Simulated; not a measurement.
Starting cell, BaF₂ (space group Pnma):

```
CELL_PARAMETERS angstrom
      6.51816     0.00000     0.00000
      0.00000     3.93165     0.00000
      0.00000     0.00000     7.76065
ATOMIC_POSITIONS crystal
  Ba 0.24988 0.75000 0.11795
  Ba 0.75012 0.25000 0.88205
  Ba 0.25012 0.25000 0.61795
  Ba 0.74988 0.75000 0.38205
  F  0.03304 0.25000 0.32950
  F  0.96696 0.75000 0.67050
  F  0.46696 0.75000 0.82950
  F  0.53304 0.25000 0.17050
  F  0.64153 0.25000 0.56803
  F  0.35847 0.75000 0.43197
  F  0.85847 0.75000 0.06803
  F  0.14153 0.25000 0.93197
```

A phonon eigenvector at Γ is frozen into this cell: atom i moves by Q times the vector below, so Q is the largest atomic displacement, in Å. The cell is held.

| atom | x | y | z |
|---|---|---|---|
| Ba1 | -0.100 | 0.000 | 0.333 |
| Ba2 | -0.100 | 0.000 | 0.333 |
| Ba3 | -0.100 | 0.000 | -0.333 |
| Ba4 | -0.100 | 0.000 | -0.333 |
| F5 | 0.512 | 0.000 | -0.859 |
| F6 | 0.512 | 0.000 | -0.859 |
| F7 | 0.512 | 0.000 | 0.859 |
| F8 | 0.512 | 0.000 | 0.859 |
| F9 | 0.208 | 0.000 | 0.129 |
| F10 | 0.208 | 0.000 | 0.129 |
| F11 | 0.208 | 0.000 | -0.129 |
| F12 | 0.208 | 0.000 | -0.129 |

All values below come from LDA (plane waves to 420 eV, PAW, scalar-relativistic). k mesh 4×7×4 (Γ-centred), Fermi-Dirac smearing 0.05 eV. E stands for the smeared free energy. BaF2 was relaxed with its symmetry unable to fall. This structure of BaF2 comes from the Materials Project and wasn't matched to a measured cell, so whether it has been observed is unchecked; the measured ambient cells at hand have space group No. 225. ΔE is measured from the undisplaced structure.

```csv
Q (Å),ΔE (meV/cell)
-0.280,269.4
-0.187,115.2
-0.093,28.1
0.000,0.0
0.093,28.1
0.187,115.2
0.280,269.4
```

Task: Which DFPT wavenumber at Γ belongs to this mode?
A. 249 cm⁻¹
B. 109 cm⁻¹
C. 308 cm⁻¹
D. 90 cm⁻¹

Result: B, 109 cm⁻¹. The curvature of the scan gives 109 cm⁻¹

(For displaced atoms, the force is minus the slope of the energy, and its curvature is a force constant, which sets phonon frequencies.)
